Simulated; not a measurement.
A run. Input:

Input:
```yaml
crystal:
  lattice:
    - [3.8775223537, 0.0, 0.0]
    - [0.0, 4.8045813582, 0.0]
    - [0.0, 0.0, 2.7968797183]
  atoms:
    - { symbol: Cr, position: [0.5, 0.5, 0.5] }
    - { symbol: Cr, position: [0.0, 0.0, 0.0] }
    - { symbol: N, position: [0.6349192672, 0.089049295, 0.5] }
    - { symbol: N, position: [0.3650807328, 0.910950705, 0.5] }
    - { symbol: N, position: [0.1349192672, 0.410950705, 0.0] }
    - { symbol: N, position: [0.8650807328, 0.589049295, 0.0] }
kpoints:
  mp_grid: { grid: [11, 9, 15] }
  band_path:
    path:
      - [[0.0, 0.0, 0.0], [0.5, 0.0, 0.0], [0.5, 0.5, 0.0], [0.0, 0.5, 0.0], [0.0, 0.0, 0.0], [0.0, 0.0, 0.5], [0.5, 0.0, 0.5], [0.5, 0.5, 0.5], [0.0, 0.5, 0.5], [0.0, 0.0, 0.5]]  # Γ-X-S-Y-Γ-Z-U-R-T-Z
      - [[0.5, 0.0, 0.0], [0.5, 0.0, 0.5]]  # X-U
      - [[0.0, 0.5, 0.0], [0.0, 0.5, 0.5]]  # Y-T
      - [[0.5, 0.5, 0.0], [0.5, 0.5, 0.5]]  # S-R
    npoints: 9
basis: { xc_grid: 2 }
hamiltonian:
  xc: pbe
  pseudopotentials: { kind: paw }
magnetization: { spin_polarized: true }
scf:
  n_extra_bands: 15
  convergence: { dr2_threshold: 0.0000000001 }
  occupations: { method: gaussian, width: 0.05 }
checkpoint: { write: metal.run }
output:
  forces: true
  stress: true
  eigenvalues: true
  cutoff_correction: 700 eV
  dos:
    e_range: [-15.0, 12.0]
    de: 0.05
    nscf_kmesh: { grid: [16, 13, 22] }
    projected: { site_lists: { cell: [Cr, N] } }
```

Output (shortened):

```
Pseudopotential: Cr, paw, valence charge 14
Pseudopotential: N, paw, valence charge 5
Functional definition: PBE
Crystal: 6 atoms, lattice volume = 52.106 Å³
Basis set: ecut = 420 eV, 1017 PW (Γ), exchange–correlation on 54×72×40 points (8 copies of the dense FFT grid, shifted against one another)
Bands: 39, of which v1, the nominal top of the filled ones, is band 24 counted from 1 (23 counted from 0)
Symmetry: 8 space group operations
Space group: Pnnm (ITA 58), of the structure as read, at distance tolerance 3.7e-5 Å
k-points: 240 of 1485
SCF iter   1: F=—  HF=-8280.147019 eV  |F-HF|=—  |Δ(HF+E_count)|=         —  Δρ=4.52e-2 (↑4.52e-2 ↓4.12e-2)  dr2=2.27e0  dr2_m=3.11e-1  M=4.170 μB ∫|m|=4.553 μB  β_m=0.30  ethr=3.10e-3  ⟨swp⟩=5.0  Hψ=62160  notcnv=0  defer=1140
Mixer restart at iter 1: flushing history
preconditioner: auto → Kerker (q_TF=auto, 2.691 Å⁻¹)
spin=Collinear: Kerker preconditioning applied to the charge; magnetization (m = ρ↑ − ρ↓) channel mixes plain (no charge-response kernel on spin).
SCF iter   2: F=—  HF=-8283.947396 eV  |F-HF|=—  |Δ(HF+E_count)|=    3.80e0  Δρ=3.17e-2 (↑3.14e-2 ↓3.17e-2)  dr2=8.93e-1  dr2_m=1.78e-1  M=4.181 μB ∫|m|=4.643 μB  β_m=0.57  ethr=3.10e-3  ⟨swp⟩=2.0  Hψ=26113  notcnv=0  defer=3420
SCF iter   3: F=—  HF=-8290.328456 eV  |F-HF|=—  |Δ(HF+E_count)|=    6.38e0  Δρ=2.32e-2 (↑1.57e-2 ↓2.32e-2)  dr2=5.67e-1  dr2_m=4.18e-2  M=4.181 μB ∫|m|=4.845 μB  β_m=0.78  ethr=1.86e-3  ⟨swp⟩=2.7  Hψ=30848  notcnv=0  defer=3446
SCF iter   4: F=—  HF=-8291.741091 eV  |F-HF|=—  |Δ(HF+E_count)|=    1.41e0  Δρ=1.16e-2 (↑1.05e-2 ↓1.16e-2)  dr2=2.35e-1  dr2_m=2.09e-3  M=4.203 μB ∫|m|=4.944 μB  β_m=0.75  ethr=1.18e-3  ⟨swp⟩=2.0  Hψ=30940  notcnv=0  defer=3436
SCF iter   5: F=—  HF=-8291.772637 eV  |F-HF|=—  |Δ(HF+E_count)|=   3.15e-2  Δρ=5.46e-3 (↑5.46e-3 ↓2.98e-3)  dr2=6.64e-3  dr2_m=5.89e-3  M=4.248 μB ∫|m|=5.075 μB  β_m=0.87  ethr=4.90e-4  ⟨swp⟩=2.6  Hψ=34486  notcnv=0  defer=3392
SCF iter   6: F=—  HF=-8291.778128 eV  |F-HF|=—  |Δ(HF+E_count)|=   5.49e-3  Δρ=2.92e-3 (↑2.92e-3 ↓1.39e-3)  dr2=8.41e-3  dr2_m=3.10e-4  M=4.256 μB ∫|m|=5.106 μB  β_m=0.94  ethr=1.38e-5  ⟨swp⟩=2.5  Hψ=28524  notcnv=0  defer=3360
SCF iter   7: F=—  HF=-8291.777929 eV  |F-HF|=—  |Δ(HF+E_count)|=   1.98e-4  Δρ=3.93e-4 (↑3.93e-4 ↓2.78e-4)  dr2=2.30e-4  dr2_m=4.09e-6  M=4.252 μB ∫|m|=5.099 μB  β_m=0.97  ethr=1.38e-5  ⟨swp⟩=2.7  Hψ=31183  notcnv=0  defer=3364
SCF iter   8: F=—  HF=-8291.777967 eV  |F-HF|=—  |Δ(HF+E_count)|=   3.77e-5  Δρ=4.30e-5 (↑4.10e-5 ↓4.30e-5)  dr2=3.74e-6  dr2_m=9.13e-8  M=4.252 μB ∫|m|=5.099 μB  β_m=0.98  ethr=4.78e-7  ⟨swp⟩=2.4  Hψ=29215  notcnv=0  defer=3366
SCF iter  14: F=-8291.777943 eV  HF=-8291.777943 eV  |F-HF|=5.46e-12  |Δ(HF+E_count)|=  3.64e-12  Δρ=5.64e-8 (↑5.64e-8 ↓4.72e-8)  dr2=5.81e-12  dr2_m=2.91e-14  M=4.251 μB ∫|m|=5.099 μB  ethr=1.00e-12  ⟨swp⟩=7.1  Hψ=78276  notcnv=0
SCF 1 converged in 14 iterations: F = -8291.777943 eV  dr2 = 5.81e-12
NSCF: frozen V_eff on 112 k-points
NSCF: frozen V_eff on 756 k-points
SCF converged after 14 iterations
Magnetization: 4.2515 μB (26.1257 up, 21.8743 down)
Absolute magnetization: 5.1002 μB (∫|ρ↑−ρ↓|, with the PAW one-centre terms)
Spin contamination: 0.1787 ħ² per cell (⟨S²⟩ above its minimum at these occupations)
Per-site moments (μB) at R_I (Å): [(1.9048381694417351, 0.8395801930835236), (1.9048381694417365, 0.8395801930835236), (-0.06390402023433751, 0.5575556664589898), (-0.06390402023433771, 0.5575556664589898), (-0.06390402023433733, 0.5575556664589897), …
Free energy (F): -8291.777943 eV
Harris-Foulkes:  -8291.777943 eV  (|F-HF|=5.46e-12)
Internal energy: -8291.776580 eV  (E = F + TS)
E sigma→0 (E₀):  -8291.777261 eV
Entropy (-TS):   -0.001363 eV (-0.227 meV/atom)
Estimated correction to a cutoff of 700 eV: -0.028186 eV
Fermi energy:    13.672089 eV
--- Per-component energies (eV) ---
  E_band       = -364.556310
  E_kinetic    = 1204.475534
  E_local      = -3498.956723  (includes V_loc(G=0)·N_el)
  E_nonlocal   = 342.603383
  E_hartree    = 1399.532474
  E_xc         = -517.034019
  E_vxc        = -658.376631  (∫ρ·V_xc dr)
  E_paw        = -2898.851166  (= ΣΔE_a)
  E_vpaw       = -553.368029  (= ΣTr[D̂ρ^β])
  E_aug_tail   = 0.001088  (compensation charges beyond the density's cutoff)
  E_ewald      = -4323.547151
  E_smearing   = -0.001363  (= −TS)
  E_closure    =  0.000000  (closes the sum)
  Σ components = -8291.777943   (vs F -8291.777943, Δ=0.00e0)
  [band-id]    e_kinetic+e_local+e_nonlocal+2·e_hartree+e_vxc+e_vpaw+e_augmentation_tail = -364.556430   (vs E_band -364.556310, Δ=-1.20e-4)
--- Forces (eV/Å), atoms counted from 1 ---
  atom   1  Cr     0.00000000     0.00000000     0.00000000
  atom   2  Cr     0.00000000     0.00000000     0.00000000
  atom   3  N      0.00072256     0.00048004     0.00000000
  atom   4  N     -0.00072256    -0.00048004     0.00000000
  atom   5  N      0.00072256    -0.00048004     0.00000000
  atom   6  N     -0.00072256     0.00048004     0.00000000
  max |Σ_I F_I| component: 3.47e-18 eV/Å
--- Stress (GPa, compression-positive) ---
        0.012863       0.000000       0.000000
        0.000000      -0.013370       0.000000
        0.000000       0.000000       0.001494
  P = ⅓ Tr σ = 0.0003 GPa (0.003 kbar)
--- Band table (eV; the first three rows and the last of 480) ---
  k-point 0 ↑: bands = ["-59.1240", "-59.1174", "-30.5355", "-30.5011", "-30.4324", "-30.4197", "-30.3927", "-30.3805", "-6.8320", "-5.8807", "2.2189", "2.8225", "6.0766", "6.0963", "7.6909", "9.0135", "9.2304", "9.6401", "9.6492", "10.6735", "11.1214", …
  k-point 1 ↑: bands = ["-59.1230", "-59.1165", "-30.5341", "-30.5003", "-30.4312", "-30.4186", "-30.4017", "-30.3898", "-6.7934", "-5.8585", "2.2300", "2.8068", "6.1133", "6.1263", "7.5998", "8.9805", "9.1331", "9.5576", "9.6879", "10.3796", "11.1235", …
  k-point 2 ↑: bands = ["-59.1202", "-59.1142", "-30.5302", "-30.4983", "-30.4278", "-30.4271", "-30.4161", "-30.4157", "-6.6814", "-5.7960", "2.2604", "2.7624", "6.1488", "6.2666", "7.3841", "8.5843", "8.8877", "9.6963", "9.7592", "9.8465", "11.0963", …
  k-point 239 ↓: bands = ["-56.7707", "-56.7707", "-28.5703", "-28.5703", "-28.2035", "-28.2035", "-27.8814", "-27.8813", "-5.6647", "-5.6621", "2.4042", "2.4116", "6.0021", "6.0766", "7.1353", "7.1744", "8.0056", "8.0731", "11.1050", "11.1829", "12.4439", …
```

Cost: around 4 core-minutes (rough) on shared cores.

The workflow started from a Materials Project entry (that database holds measured and hypothetical structures alike); the Crystallography Open Database copy checked does not list it. Whether it is the stable phase at ambient conditions was not checked. Symmetry was held in the PBE relaxation; its stability against distortions is not shown here. Magnetic state: ferromagnetic, chosen from 2 collinear starts compared on coarse meshes (ties went to the first, and starts can fall back to one state), not a proven ground state. The run started spin-polarised, from site moments not shown in the input, and ended ferromagnetic. No Hubbard U is applied.

Potentials: the later of the program's two PAW sets.

The program is a plane-wave DFT code.
